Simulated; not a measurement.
BN in space group P6_222 (No. 180; B on 3d, N on 3c) under volume change, the unnamed program at the r²SCAN+D4 level (PAW), shape and atoms relaxed at each volume.

```tsv
V (Å³/atom)	E − E(relaxed) (meV/atom)	P (GPa)	gap on the k-mesh (eV)
5.159	62.1	42.35	4.38
5.329	26.2	25.71	4.34
5.499	(withheld)	(withheld)	(withheld)
5.669	0.0	-0.01	4.26
5.839	6.5	-11.97	4.20
6.009	(withheld)	(withheld)	(withheld)
6.179	52.3	-30.12	4.10
```

Fill in the missing entries.


- 5.499, E − E(relaxed) (meV/atom): 6.5
- 5.499, P (GPa): 12.08
- 5.499, gap on the k-mesh (eV): 4.30
- 6.009, E − E(relaxed) (meV/atom): 24.6
- 6.009, P (GPa): -21.85
- 6.009, gap on the k-mesh (eV): 4.15

What does a third-order Birch–Murnaghan fit give for V₀, B₀ and B′?

V₀ = 5.66 Å³/atom, B₀ = 396 GPa, B′ = 3.0.

How does the gap respond to pressure near equilibrium?

dE_g/d ln V ≈ -1.6 eV, so dE_g/dP = −(dE_g/d ln V)/B₀ ≈ 3.9 meV/GPa (for the gap sampled on this mesh).

The start of the workflow was typed in or built on a structure type; neither database checked (COD, Materials Project) lists it. It is not the layered hexagonal phase usual at ambient conditions (space group No. 194), nor the dense zincblende (No. 216) or wurtzite (No. 186) form. The r²SCAN+D4 relaxation kept the symmetry of its start; whether a distortion lowers the energy is not shown.

Potentials: the later of the program's two PAW sets.
